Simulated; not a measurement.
Relaxed PbS (rock salt):

```yaml
crystal:
  lattice:
    - [0.00000, 6.00918, 6.00918]
    - [3.00459, 0.00000, 3.00459]
    - [3.00459, 3.00459, 0.00000]
  atoms:
    - { symbol: Pb, position: [0.00000, 0.00000, 0.00000] }
    - { symbol: Pb, position: [0.50000, 0.00000, 0.00000] }
    - { symbol: S, position: [0.25000, 0.50000, 0.50000] }
    - { symbol: S, position: [0.75000, 0.50000, 0.50000] }
```

The atoms are displaced by Q × the pattern below (from a DFPT mode at L = (0.5, 0.0, 0.0), largest move 1; Q in Å), at fixed cell. (q is in reciprocal vectors of the primitive cell; the cell shown is doubled to hold the pattern.)

```csv
atom,x,y,z
Pb1,0.577,-0.577,-0.577
Pb2,-0.577,0.577,0.577
```

Atoms not listed stay in place.

Level of theory: PBE (plane waves to 420 eV, PAW, scalar-relativistic). k mesh 5×10×10 (Γ-centred), Fermi-Dirac smearing 0.05 eV. Energies are smeared free energies. Stress and pressure are positive under compression. PbS was relaxed with its symmetry unable to fall. Spin-orbit coupling is left out, though Pb is heavy. The relaxation of PbS began in P3_121 and ended in this group. The zero of ΔE is the undisplaced structure.

```tsv
Q (Å)	P (GPa)	ΔE (meV/cell)
-0.180	(withheld)	(withheld)
-0.150	0.44	(withheld)
-0.120	0.28	(withheld)
-0.090	0.15	65.1
-0.060	0.06	29.0
-0.030	0.01	7.2
0.000	-0.01	0.0
0.030	0.01	7.2
0.060	0.06	29.0
0.090	0.15	65.1
0.120	0.28	(withheld)
0.150	0.44	(withheld)
0.180	(withheld)	(withheld)
```

Question: Some entries are withheld; supply them.

Answer: 
- -0.180, P (GPa): 0.64
- -0.180, ΔE (meV/cell): 259.1
- -0.150, ΔE (meV/cell): 180.3
- -0.120, ΔE (meV/cell): 115.6
- 0.120, ΔE (meV/cell): 115.6
- 0.150, ΔE (meV/cell): 180.3
- 0.180, P (GPa): 0.64
- 0.180, ΔE (meV/cell): 259.1

(A displaced cell: forces are minus the slopes of the energy, force constants its curvatures, and phonons follow from these.)
